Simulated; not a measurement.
Problem. Each is relaxed and computed with an electronic-structure code at the PBEsol level (PAW). Which is the only metal?
A) YB2, MoSi2 or CaC2 type
B) AlBN2, chalcopyrite
C) BAs, P6_222 (B on 3d, As on 3c)
D) B4C, Cm (Pearson symbol mS30)

Solution. A, YB2, MoSi2 or CaC2 type. YB2: metal; AlBN2: gap 2.69 eV (direct); B4C: gap 2.82 eV (indirect); BAs: gap 0.31 eV (indirect). Constructed cells (a structure type filled with these elements, in neither database checked): YB2, MoSi2 or CaC2 type. Typed or built starts, not in the databases checked: AlBN2, chalcopyrite; BAs, P6_222 (B on 3d, As on 3c). Not the usual ambient phase: BAs, P6_222 (B on 3d, As on 3c). Standing as an ambient phase not checked: B4C, Cm (Pearson symbol mS30). Unstable at this level: YB2, MoSi2 or CaC2 type. All cells were relaxed under the symmetry of their starts (and spin orders); stability against distortions was not tested throughout. Rows with no word on spin ran without spin polarisation. Scalar-relativistic: spin–orbit coupling is off unless named, which matters more the heavier the elements.

Potentials: the earlier of the program's two PAW sets. The files were generated under PBE; for other functionals the program regenerates the frozen cores, and for LDA and PBEsol the local potential too.
